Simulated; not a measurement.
The relaxed structure here is a generated cell of Cu: the first start was made by placing the elements on the sites of a structure type, and the end was not matched to a known phase here, so it may be hypothetical. Known forms of Cu include space group No. 225.

A relaxed structure of Cu. Calculation: r2SCAN (plane waves to 500 eV, PAW, scalar-relativistic).

```cif
data_Cu4
_chemical_formula_sum 'Cu4'
_space_group_name_H-M_alt 'P 1'
_space_group_IT_number 1
_cell_length_a 2.52419
_cell_length_b 2.52419
_cell_length_c 8.29360
_cell_angle_alpha 90.000
_cell_angle_beta 90.000
_cell_angle_gamma 120.000
loop_
_space_group_symop_operation_xyz
  'x, y, z'
loop_
_atom_site_label
_atom_site_type_symbol
_atom_site_fract_x
_atom_site_fract_y
_atom_site_fract_z
_atom_site_occupancy
Cu1 Cu 0.66667 0.33333 0.75000 1
Cu2 Cu 0.33333 0.66667 0.25000 1
Cu3 Cu 0.00000 0.00000 0.50000 1
Cu4 Cu 0.00000 0.00000 0.00000 1
```

Find the space group and the Wyckoff positions (tolerance 0.01 Å).

Space group P6₃/mmc (No. 194); a = b = 2.524 Å, c = 8.294 Å, α = β = 90.00°, γ = 120.00°

| atom | site | symmetry | x | y | z |
|---|---|---|---|---|---|
| Cu | 2c | -6m2 | 0.3333 | 0.6667 | 0.2500 |
| Cu | 2a | -3m. | 0.0000 | 0.0000 | 0.0000 |

This is the AFLOW prototype A_hP4_194_ac (A3', as in La).

Give the shortest distances between elements (the closest pairs, up to four, under 3.6 Å).

Cu–Cu 2.52 Å.

```json
{
 "volume_per_atom": "11.44 Å³",
 "band_gap": "zero (metallic)",
 "Density of states at the Fermi level": "about 0.32 states/eV/atom (0.05 eV Fermi–Dirac broadening, 21×21×6 k-mesh)"
}
```

No spin polarisation in the result.

The run could not lose the symmetry of its start: the end is stationary, and may be a saddle point rather than a minimum.

It was reached from a disturbed copy of a P6₃/mmc (No. 194) cell, against which it lies -0.15 eV/atom.
